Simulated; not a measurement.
A run. Input:

Input:
```yaml
crystal:
  lattice:
    - [-2.2084172381, 2.2084172381, 5.340669948]
    - [2.2084172381, -2.2084172381, 5.340669948]
    - [2.2084172381, 2.2084172381, -5.340669948]
  atoms:
    - { symbol: Ge, position: [0.3847879885, 0.3847879885, 0.0] }
    - { symbol: Ge, position: [0.6152120115, 0.6152120115, 0.0] }
    - { symbol: Ag, position: [0.75, 0.25, 0.5] }
    - { symbol: Ag, position: [0.25, 0.75, 0.5] }
    - { symbol: Sr, position: [0.0, 0.0, 0.0] }
kpoints:
  mp_grid: { grid: [13, 13, 13] }
basis: { xc_grid: 2, fft_grid_basis: typed }
hamiltonian:
  xc: pbesol
  pseudopotentials: { kind: paw }
scf:
  occupations: { method: gaussian, width: 0.05 }
checkpoint: { read: metal.run }
output: { write_density: true, elf: true, volumetric_format: npy }
```

Output (shortened):

```
Pseudopotential: Ge, paw, valence charge 14
Pseudopotential: Ag, paw, valence charge 19
Pseudopotential: Sr, paw, valence charge 10
Functional definition: PBEsol
Crystal: 5 atoms, lattice volume = 104.188 Å³
Basis set: ecut = 420 eV, 2065 PW (Γ), exchange–correlation on 90×90×90 points (8 copies of the dense FFT grid, shifted against one another)
Bands: 46, of which v1, the nominal top of the filled ones, is band 38 counted from 1 (37 counted from 0)
Symmetry: 16 space group operations
Space group: I4/mmm (ITA 139), of the structure as read, at distance tolerance 4.7e-5 Å
k-points: 196 of 2197
Stability of the state it starts from, as read at its close in the unpolarized treatment …
iter 1 solved again at ethr=1.39e-6 eV; its pass at ethr=3.10e-3 eV (dr2=1.06e-3 eV) is discarded
SCF iter   1: F=—  HF=-27045.634755 eV  |F-HF|=—  |Δ(HF+E_count)|=         —  Δρ=2.33e-6  dr2=4.36e-9  ethr=1.39e-6  ⟨swp⟩=3.0  Hψ=59007  notcnv=0
preconditioner: auto → Kerker (q_TF=auto, 2.589 Å⁻¹)
SCF iter   2: F=—  HF=-27045.634833 eV  |F-HF|=—  |Δ(HF+E_count)|=   7.77e-5  Δρ=1.52e-6  dr2=1.79e-9  ethr=5.73e-12  ⟨swp⟩=8.7  Hψ=43328  notcnv=0
SCF iter   3: F=-27045.634833 eV  HF=-27045.634833 eV  |F-HF|=3.09e-10  |Δ(HF+E_count)|=  3.06e-10  Δρ=7.89e-7  dr2=4.46e-10  ethr=2.36e-12  ⟨swp⟩=1.0  Hψ=20733  notcnv=0
SCF 1 converged in 3 iterations: F = -27045.634833 eV  dr2 = 4.46e-10
SCF converged after 3 iterations
Free energy (F): -27045.634833 eV
Harris-Foulkes:  -27045.634833 eV  (|F-HF|=3.09e-10)
Internal energy: -27045.632960 eV  (E = F + TS)
E sigma→0 (E₀):  -27045.633896 eV
Entropy (-TS):   -0.001873 eV (-0.375 meV/atom)
Fermi energy:    12.239609 eV
--- Per-component energies (eV) ---
  E_band       = -915.875749
  E_kinetic    = 1523.803093
  E_local      = -11261.540542  (includes V_loc(G=0)·N_el)
  E_nonlocal   = 1205.372489
  E_hartree    = 4932.703864
  E_xc         = -690.947687
  E_vxc        = -762.398907  (∫ρ·V_xc dr)
  E_paw        = -14269.369634  (= ΣΔE_a)
  E_vpaw       = -1486.522407  (= ΣTr[D̂ρ^β])
  E_aug_tail   = 0.001123  (compensation charges beyond the density's cutoff)
  E_ewald      = -8488.271363
  E_core_change = 2.615698  (= ΣΔE_core)
  E_smearing   = -0.001873  (= −TS)
  E_closure    = 0.000000  (closes the sum)
  Σ components = -27045.634833   (vs F -27045.634833, Δ=0.00e0)
  [band-id]    e_kinetic+e_local+e_nonlocal+2·e_hartree+e_vxc+e_vpaw+e_augmentation_tail = -915.877423   (vs E_band -915.875749, Δ=-1.67e-3)
--- Band table (eV; the first three rows and the last of 196) ---
  k-point 0: bands = ["-80.1074", "-80.1039", "-43.6142", "-43.6086", "-43.6086", "-43.6085", "-43.5775", "-43.5775", "-22.6925", "-12.1335", "-12.0489", "-12.0489", "-11.9850", "-11.9786", "-11.9752", "-11.9652", "-11.9615", "-11.9615", "-11.9089", …
  k-point 1: bands = ["-80.1073", "-80.1040", "-43.6140", "-43.6088", "-43.6086", "-43.6067", "-43.5795", "-43.5774", "-22.6920", "-12.1334", "-12.0490", "-12.0489", "-11.9849", "-11.9786", "-11.9750", "-11.9653", "-11.9616", "-11.9614", "-11.9088", …
  k-point 2: bands = ["-80.1070", "-80.1042", "-43.6136", "-43.6093", "-43.6091", "-43.6013", "-43.5849", "-43.5769", "-22.6908", "-12.1333", "-12.0494", "-12.0491", "-11.9846", "-11.9788", "-11.9746", "-11.9656", "-11.9619", "-11.9613", "-11.9085", …
  k-point 195: bands = ["-80.1073", "-80.1039", "-43.6141", "-43.6085", "-43.6082", "-43.6081", "-43.5780", "-43.5780", "-22.6920", "-12.1338", "-12.0500", "-12.0499", "-11.9865", "-11.9767", "-11.9735", "-11.9672", "-11.9604", "-11.9604", "-11.9083", …
```

Cost: about 30 core-seconds (a rough figure) on shared cores.

The workflow started from an entry of the Crystallography Open Database (COD). Whether it is the stable phase at ambient conditions was not checked. The cell was relaxed with PBEsol under the symmetry of its start; whether a distortion lowers the energy is not shown. No spin polarisation was allowed. Scalar-relativistic: spin–orbit coupling is off unless named, which matters more the heavier the elements.

Potentials: the later of the program's two PAW sets.

The program is a plane-wave DFT code.
